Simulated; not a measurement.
The relaxed structure here is a generated cell of Ti: the first start was made by placing the elements on the sites of a structure type, and the end was not matched to a known phase here, so it may be hypothetical. Known forms of Ti include space group No. 194.

The end point of a relaxation of Ti. Method: r2SCAN (plane waves to 500 eV, PAW, scalar-relativistic).

```
CELL_PARAMETERS angstrom
      5.18384     0.00000     0.00000
      0.00000     5.18384     0.00000
      0.00000     0.00000     5.18384
ATOMIC_POSITIONS crystal
  Ti 0.25000 0.00000 0.50000
  Ti 0.75000 0.00000 0.50000
  Ti 0.00000 0.50000 0.25000
  Ti 0.00000 0.50000 0.75000
  Ti 0.50000 0.25000 0.00000
  Ti 0.50000 0.75000 0.00000
  Ti 0.00000 0.00000 0.00000
  Ti 0.50000 0.50000 0.50000
```

Question: Find the space group and the Wyckoff positions (tolerance 0.01 Å).

Answer: Space group Pm-3n (No. 223); a = 5.184 Å, b = 5.184 Å, c = 5.184 Å, α = 90.00°, β = 90.00°, γ = 90.00°

```json
[
 {"atom": "Ti", "site": "6c", "symmetry": "-4m.2", "x": "0.0000", "y": "0.5000", "z": "0.2500"},
 {"atom": "Ti", "site": "2a", "symmetry": "m-3.", "x": "0.0000", "y": "0.0000", "z": "0.0000"}
]
```

Question: Give the shortest distances between elements (the closest pairs, up to four, under 3.6 Å).

Answer: Ti–Ti 2.59 Å.

```json
{
  "volume_per_atom": "17.41 Å³",
  "band_gap": "no gap (metallic)",
  "Density of states at the Fermi level": "about 2.8 states/eV/atom (0.05 eV Fermi–Dirac broadening, 9×9×9 k-mesh)"
}
```

No spin polarisation in the result. A magnetic state may lie lower.

The run could not lose the symmetry of its start: the end is stationary, and may be a saddle point rather than a minimum.

All atoms sit on sites fixed by symmetry, so only the cell could relax.
